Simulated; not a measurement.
Crystals of one structure type (rock salt) and one family of elements, relaxed and computed with PBE in a plane-wave PAW code; HSE06 gaps on those cells.

```csv
crystal,gap (eV),HSE06 gap (eV)
RbI,3.78,4.76
NaBr,4.07,5.27
LiI,4.24,5.27
CsCl,4.84,?
RbF,5.51,7.41
```

Question: Fit a straight line to E_g(HSE06) against E_g and predict the withheld value.

Answer: Least squares on the 4 shown rows: E_g(HSE06) = 1.537 × E_g + (-1.085), with a scatter of 0.10. For CsCl this gives 6.35. The run itself gave 6.08, outside the scatter: the line misses something about this case.

Not the usual ambient phase: CsCl, rock salt. All cells were relaxed under the symmetry of their starts (and spin orders); stability against distortions was not tested throughout. Spin–orbit coupling is left out wherever it is not named.

Potentials: the later of the program's two PAW sets.
